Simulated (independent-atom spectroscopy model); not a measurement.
X-ray reflectivity of MoS₂ / Ni / SiC

Model calculation of the specular X-ray reflectivity by Parratt recursion with Névot-Croce roughness and Henke factors; no beam divergence or background; θ is the grazing angle of incidence, not 2θ. Photon energy 17479.3 eV; layers from the top.

| layer | density (g/cm³) | thickness (nm) | roughness of its top (nm) |
| --- | --- | --- | --- |
| MoS₂ | 4.68 | 15.9 | 0.74 |
| Ni | 7.86 | 35.9 | 0.33 |
| SiC | 3.21 | substrate | 0.58 |

| θ (°) | log₁₀ R |
| --- | --- |
| 0.06 | -0.01 |
| 0.07 | -0.01 |
| 0.08 | -0.01 |
| 0.09 | -0.01 |
| 0.1 | -0.01 |
| 0.11 | -0.02 |
| 0.12 | -0.02 |
| 0.13 | -0.03 |
| 0.14 | -0.04 |
| 0.15 | -0.08 |
| 0.16 | -0.22 |
| 0.17 | -0.25 |
| 0.18 | -0.21 |
| 0.19 | -0.57 |
| 0.2 | -0.62 |
| 0.21 | -1.36 |
| 0.22 | -1.48 |
| 0.23 | -1.60 |
| 0.24 | -1.94 |
| 0.25 | -2.35 |
| 0.26 | -2.30 |
| 0.27 | -1.54 |
| 0.28 | -1.64 |
| 0.29 | -2.36 |
| 0.3 | -1.97 |
| 0.31 | -1.80 |
| 0.32 | -2.24 |
| 0.33 | -4.89 |
| 0.34 | -2.89 |
| 0.35 | -2.99 |
| 0.36 | -2.78 |
| 0.37 | -2.46 |
| 0.38 | -2.69 |
| 0.39 | -3.40 |
| 0.4 | -2.59 |
| 0.41 | -2.37 |
| 0.42 | -2.63 |
| 0.43 | -3.58 |
| 0.44 | -3.28 |
| 0.45 | -3.00 |

The reflectivity stays below one half from 0.19° on. Away from its ends the grid shows 7 minima deeper than 0.02 in log₁₀ R, and log₁₀ R is -3.0 at 0.45°. Above the critical angle this step would barely resolve the fastest fringes.
